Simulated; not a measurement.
Cu (fcc (Cu type)), relaxed and computed with several functionals (plane waves, PAW). Much of their spread follows the volume that each gives.

| functional | V (Å³/atom) | B₀ by P(V) fit (GPa) |
|---|---|---|
| r²SCAN | 11.46 | 163 |
| PBEsol | 11.31 | 168 |
| PBE | 11.94 | ? |
| LDA | 10.88 | 188 |

### Question
Fit a straight line to ln B₀ against ln V and predict the withheld value.

### Answer
Least squares on the 3 shown rows: ln B₀ = -2.78 × ln V + (11.871), with a scatter of 0.3 %. For PBE this gives 145. The run itself gave 141, a miss of 2.8 % of that. PBE's volume lies outside the range of the fitted rows, so this is an extrapolation, and the small scatter of three points about a two-parameter line says little about its uncertainty.

All cells were relaxed under the symmetry of their starts (and spin orders); stability against distortions was not tested throughout. Named crystals with no word on spin ran without spin polarisation.

Potentials: the earlier of the program's two PAW sets. The files were generated under PBE; for other functionals the program regenerates the frozen cores, and for LDA and PBEsol the local potential too.

The program is a plane-wave DFT code.
